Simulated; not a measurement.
Level of theory: DFT PBE, scalar-relativistic, plane waves, PAW. Settings: cutoff 420 eV, Γ-centred meshes spaced at most about 0.3 Å⁻¹, and about 0.25 Å⁻¹ or finer for metals (2π included), Gaussian smearing. No spin polarisation.

Temperature and zero-point effects are left out.

Question: Which of these relaxed structures of AlSi2 is the lowest in energy?
A.

```xyz
3
Lattice="-1.6676 1.6676 4.0969 1.6676 -1.6676 4.0969 1.6676 1.6676 -4.0969" Properties=species:S:1:pos:R:3 pbc="T T T"
Al    0.0000    0.0000    0.0000
Si    0.0000    0.0000    5.5393
Si    0.0000    0.0000    2.6546
```

B.

```xyz
3
Lattice="3.5154 0.0000 0.0000 0.0000 3.5154 0.0000 0.0000 0.0000 4.1718" Properties=species:S:1:pos:R:3 pbc="T T T"
Al    1.7577    1.7577    2.0859
Si    0.0000    1.7577    0.2022
Si    1.7577    0.0000    3.9696
```

C.

```xyz
6
Lattice="5.1909 0.0000 0.0000 0.0000 5.1909 0.0000 0.0000 0.0000 4.5718" Properties=species:S:1:pos:R:3 pbc="T T T"
Al    0.0000    0.0000    0.0000
Al    2.5954    2.5954    2.2859
Si    1.7471    1.7471    0.0000
Si    0.8484    4.3425    2.2859
Si    3.4438    3.4438    0.0000
Si    4.3425    0.8484    2.2859
```

D.

```xyz
6
Lattice="3.3337 0.0000 0.0000 -1.6668 2.8870 0.0000 0.0000 0.0000 10.4986" Properties=species:S:1:pos:R:3 pbc="T T T"
Al    0.0000    0.0000    0.0441
Al    0.0000    0.0000    6.9208
Si    0.0000    1.9247    1.9337
Si    0.0000    0.0000    3.5155
Si    1.6668    0.9623    5.0643
Si    0.0000    1.9247    8.7154
```

Answer: B. The next of these, A, lies 38 meV/atom higher. Forms: B P-4m2; A MoSi2 (C11b) type, I4/mmm; D P3m1; C P4_2/mnm. Counting Si atoms around Al (those within 1.25 times the shortest such distance or 1.15 times the sum of covalent radii; a plus sign parts nearer from farther groups): B has Al 4+4; A has Al 10; D has Al 6; C has Al 6. B holds Si–Si nets (shortest 2.52 Å); D holds Si–Si nets (shortest 2.47 Å); C holds Si–Si pairs (shortest 2.40 Å) (bonds between like non-metal atoms; other contacts aren't counted). Origin: A, C and D, invented; B, invented, then shaken at random and relaxed again. Even the lowest of the cells shown lies +0.25 eV/atom against the elements.

Cells relaxed within their symmetry can be saddle points. Some candidate types were left out of the draw beforehand, so a known form may be missing.
